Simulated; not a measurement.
A starting guess for BeAlNO:

```xyz
4
Lattice="2.9695 0.0000 0.0000 -1.4848 2.5717 0.0000 0.0000 0.0000 4.8282" Properties=species:S:1:pos:R:3 pbc="T T T"
Al     0.0000     1.7145     2.4487
Be     1.4848     0.8572     4.8152
O      0.0000     1.7145     0.5243
N      1.4848     0.8572     3.0752
```

Q: What pressure and largest force component does DFT-r²SCAN with PAW potentials find here?

A: -6.7 GPa and 0.96 eV/Å.

Q: Cell and atoms are relaxed under the start's symmetry. What changes?

A: The volume shrinks by 3.0 % and the energy changes by -26 meV/atom; space group P3m1. Structure at the end of this first relaxation, on a 9×9×5 k-mesh:
```xyz
4
Lattice="2.9798 0.0000 0.0000 -1.4899 2.5806 0.0000 0.0000 0.0000 4.6503" Properties=species:S:1:pos:R:3 pbc="T T T"
Al     0.0000     1.7204     2.3778
Be     1.4899     0.8602     4.6066
O      0.0000     1.7204     0.5334
N      1.4899     0.8602     2.9454
```

The start of the workflow was typed in or built on a structure type; neither database checked (COD, Materials Project) lists it. Whether it is the stable phase at ambient conditions was not checked. The cell was relaxed with r²SCAN under the symmetry of its start; its stability against distortions is not shown here.

Potentials: the earlier of the program's two PAW sets. The files were generated under PBE; for other functionals the program regenerates the frozen cores, and for LDA and PBEsol the local potential too.
